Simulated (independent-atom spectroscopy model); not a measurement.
**Ion backscattering of CaYb₂S₄**

Material: CaYb₂S₄, density 5.032 g/cm³ (from a DFT-relaxed cell). Calculated for a thin film: kinematic factor at the mean atomic weight, Rutherford cross section in the laboratory frame with L'Ecuyer screening, area = atoms × cross section. Energy loss, isotope splitting and nuclear resonances are left out, resolution is ideal, and atoms about as light as the ion give no peak.

Conditions: 2.3 MeV ⁴He ions, scattering angle 170°.

```csv
energy (keV),assignment,relative intensity,kinematic factor,cross section (b/sr)
1398,S,10.3,0.6076,0.246
1545,Ca,4.0,0.6718,0.389
2098,Yb,100.0,0.9123,4.81
```

Question: How do the shares of the listed intensity compare with the atomic fractions?

Answer: Yb: 87.5 % of the intensity, 28.6 % of the atoms; S: 9.0 % of the intensity, 57.1 % of the atoms; Ca: 3.5 % of the intensity, 14.3 % of the atoms. The Rutherford cross section grows roughly as Z².
